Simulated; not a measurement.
Ba₂HfO₄:
```
Ba2HfO4
1.0
   -2.07339     2.07339     6.66705
    2.07339    -2.07339     6.66705
    2.07339     2.07339    -6.66705
Ba Hf O
2 1 4
Cartesian
  0.00000   0.00000   4.70213
  0.00000   0.00000   8.63196
  0.00000   0.00000   0.00000
  0.00000   2.07339   0.00000
  2.07339   0.00000   0.00000
  0.00000   0.00000   2.09859
  0.00000   0.00000  11.23550
```

x, y and z are the axes in which the lattice vectors are written.

Task: Give the high-frequency dielectric tensor and the Born effective charge tensors of the independent atoms from DFPT, DFT-PBEsol with PAW potentials.

Result: 
ε∞:
```
4.43  0.00  0.00
0.00  4.43  0.00
0.00  0.00  4.56
```
Z* of atom 1 (Ba), rows: field, columns: displacement, in e:
```
2.56  0.00  0.00
0.00  2.56  0.00
0.00  0.00  3.02
```
Z* of atom 3 (Hf), rows: field, columns: displacement, in e:
```
5.69  0.00  0.00
0.00  5.69  0.00
0.00  0.00  5.06
```
Z* of atom 4 (O), rows: field, columns: displacement, in e:
```
-2.06   0.00   0.00
 0.00  -4.48   0.00
 0.00   0.00  -1.82
```
Z* of atom 6 (O), rows: field, columns: displacement, in e:
```
-2.14   0.00   0.00
 0.00  -2.14   0.00
 0.00   0.00  -3.72
```

Space group I4/mmm. The first step of the workflow began from a Materials Project structure, measured or hypothetical; the Crystallography Open Database copy checked does not list it. Its standing as an ambient phase is unchecked. Symmetry was held in the PBEsol relaxation; whether a distortion lowers the energy is not shown. The run is not spin-polarised. Spin–orbit coupling is left out wherever it is not named.

Potentials: the later of the program's two PAW sets.
